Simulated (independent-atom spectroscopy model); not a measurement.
Model calculation of the refractive index n = 1 − δ + i β from Henke atomic scattering factors, independent atoms; the tables cover 30 eV to 30 keV.

The intended calculation: K₆ZnSe₄, density 2.876 g/cm³, photon energy 22162.9 eV.

Q: This was typed. What does the program do?

```yaml
formula: K6ZnSe4
density: 2.876   # g/cm3
photon_energy: 100000   # eV
```

A: It refuses the input: photon energy outside the tables. The typed 100000 eV is above 30 keV. The sound input gives δ = 1.114e-06 and β = 3.183e-08.
